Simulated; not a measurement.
How far is this Li2GaC6 from the hull?

Computed with DFT PBE, scalar-relativistic, plane waves, PAW. All cells share a 420 eV cutoff and Γ-centred k meshes spaced at most about 0.3 Å⁻¹ (about 0.25 or finer for metals, 2π included). No spin polarisation.

Formation energies are uncorrected and refer to the elements' standard structures at the same level.

All energies are static (0 K, no zero-point motion). In Li2GaC6 Fmm2 an odd number of electrons in the primitive cell allows no gap without spin; a larger cell or a magnetic state could open one. The reference form of C is held partly by dispersion forces, which this level lacks.

The competitors are the elements and 11 reference phases of this chemical system (from databases or known types, among them Li2Ga, Li2Ga7, Li3Ga, Li3Ga2, Li5Ga4, LiC, LiC12, LiC6), relaxed at the same level; other known phases may be missing.

The candidate was reached from: CaB2C6 type (Fmm2).

```
Li Ga C
1.0
     0.00000    3.49896    5.74533
     2.44231    0.00000    5.74533
     2.44231    3.49896    0.00000
Li Ga C
2 1 6
Direct
  0.49831 0.85171 0.14829
  0.85171 0.49831 0.50169
  0.07889 0.07889 0.92111
  0.40772 0.40772 0.09228
  0.90772 0.90772 0.59228
  0.53374 0.53374 0.96626
  0.03374 0.03374 0.46626
  0.59093 0.09720 0.90280
  0.09720 0.59093 0.40907
```

Question: Into what would it decompose?

Answer: Its formation energy is 0.840 eV/atom. The lowest competing mixture at this composition is this:

```
phase    space group   source  share of atoms  ΔE_f (eV/atom)
    C              -  element          0.6667         -0.0002
Li2Ga  Cmcm (No. 63)      COD          0.3333          -0.304
```

The lowest database cell of C (-0.0002) lies slightly below the reference, hence the non-zero entry.

The mixture lies at -0.101 eV/atom, and the candidate lies 0.94 eV/atom above it. The candidate matches no cell in the subsets of the Crystallography Open Database and the Materials Project at hand. A phase this far over the hull is unlikely to be made. It holds C–C chains (shortest 1.42 Å).
